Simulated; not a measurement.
Relaxed candidate structures of ReSe₂:

A. P6₃/mmc (No. 194), hP6, AFLOW prototype AB2_hP6_194_c_ad (B8_2, as in InNi2); a = 4.4232 Å, b = 4.4232 Å, c = 6.0355 Å, α = 90.00°, β = 90.00°, γ = 120.00°; Re 2c (0.333, 0.667, 0.250); Se 2a (0.000, 0.000, 0.000); Se 2d (0.667, 0.333, 0.250)

B. Fm-3m (No. 225), cF12, AFLOW prototype AB2_cF12_225_a_c (C1, as in CaF2); a = 6.0582 Å, b = 6.0582 Å, c = 6.0582 Å, α = 90.00°, β = 90.00°, γ = 90.00°; Re 4a (0.000, 0.000, 0.000); Se 8c (0.250, 0.250, 0.250)

C. Pnnm (No. 58), oP6, AFLOW prototype AB2_oP6_58_a_g (as in Fe2C); a = 5.3920 Å, b = 6.1605 Å, c = 3.4014 Å, α = 90.00°, β = 90.00°, γ = 90.00°; Re 2a (0.000, 0.000, 0.000); Se 4g (0.199, 0.639, 0.000)

D. P2₁2₁2 (No. 18), oP12; a = 5.323 Å, b = 6.169 Å, c = 6.889 Å, α = 90.00°, β = 90.00°, γ = 90.00°; Re 2a (0.000, 0.000, 0.905); Re 2a (0.000, 0.000, 0.347); Se 4c (0.313, 0.140, 0.122); Se 4c (0.279, 0.134, 0.628)

E. Cmcm (No. 63), oS12; a = 3.9260 Å, b = 16.3512 Å, c = 3.9194 Å, α = β = γ = 90.00°; Se 4c (0.000, 0.082, 0.750); Se 4c (0.000, 0.250, 0.250); Re 4c (0.000, 0.661, 0.250)

F. Fd-3m, origin choice 1 (No. 227), cF48, AFLOW prototype AB2_cF48_227_c_e (as in Ti2C); a = b = c = 9.9261 Å, α = β = γ = 90.00°; Re 16d (0.625, 0.625, 0.625); Se 32e (0.371, 0.371, 0.371)

### Question
Put the candidates in order of energy per atom, lowest first, for r2SCAN (plane waves to 500 eV, PAW, scalar-relativistic).

### Answer
D (reference, the lowest among the structures calculated here), C (+0.08 eV/atom), F (+0.26 eV/atom), B (+0.40 eV/atom), E (+0.99 eV/atom), A (+1.23 eV/atom)

Probably no minimum, since a slightly shaken restart fell lower: Pnnm, oP6, AFLOW prototype AB2_oP6_58_a_g (as in Fe2C) (by 0.08 eV/atom, to P2₁2₁2).  3 generated cells of layers, chains or molecules, poorly bound without dispersion, are left out. Each run could gain symmetry but not lose that of its start, so entries can be saddle points. All of these are generated cells (placed on structure types, drawn at random, substituted or restacked) that were not matched to a known phase here. The real structure of this composition may not be among these. Static energies at zero pressure. No spin polarisation in the result. A magnetic state may lie lower.
